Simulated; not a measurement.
V2GeC:
```cif
data_C2Ge2V4
_chemical_formula_sum 'V4 Ge2 C2'
_space_group_name_H-M_alt 'P 1'
_space_group_IT_number 1
_cell_length_a 2.97086
_cell_length_b 2.97086
_cell_length_c 12.07793
_cell_angle_alpha 90.000
_cell_angle_beta 90.000
_cell_angle_gamma 120.000
loop_
_space_group_symop_operation_xyz
  'x, y, z'
loop_
_atom_site_label
_atom_site_type_symbol
_atom_site_fract_x
_atom_site_fract_y
_atom_site_fract_z
_atom_site_occupancy
V1 V 0.66667 0.33333 0.58798 1
V2 V 0.33333 0.66667 0.41202 1
V3 V 0.33333 0.66667 0.08798 1
V4 V 0.66667 0.33333 0.91202 1
Ge1 Ge 0.66667 0.33333 0.25000 1
Ge2 Ge 0.33333 0.66667 0.75000 1
C1 C 0.00000 0.00000 0.50000 1
C2 C 0.00000 0.00000 0.00000 1
```

Relaxed with PBEsol.

### Question
Decompose the optical modes at the zone centre into irreducible representations, and say which are infrared and Raman allowed.

### Answer
Point group 6/mmm: Γ_opt = A1g + 2A2u + 2B1g + 2B2u + E1g + 2E1u + 2E2g + 2E2u. Infrared: A2u, E1u. Raman: A1g, E1g, E2g.

### Question
Assign frequencies (DFPT, DFT-PBEsol with PAW potentials).

### Answer
E2g 116, E2u 120, E1u 157, B2u 164, B1g 196, E2g 268, E1g 271, A2u 285, A1g 337, B1g 362, B2u 655, A2u 655, E1u 697, E2u 701 cm⁻¹.

Subscripts of B labels follow the axes of the standard setting.

Space group P6_3/mmc. The first step of the workflow began from a Materials Project structure, measured or hypothetical; the Crystallography Open Database copy checked does not list it. Whether it is the stable phase at ambient conditions was not checked. Symmetry was held in the PBEsol relaxation; of distortions, only those at the zone centre were tested. No spin polarisation was allowed. As this level gives no gap, phonon frequencies hold no LO–TO term and depend on the k-mesh and smearing (Fermi–Dirac, 0.1 eV here).

Potentials: the later of the program's two PAW sets.
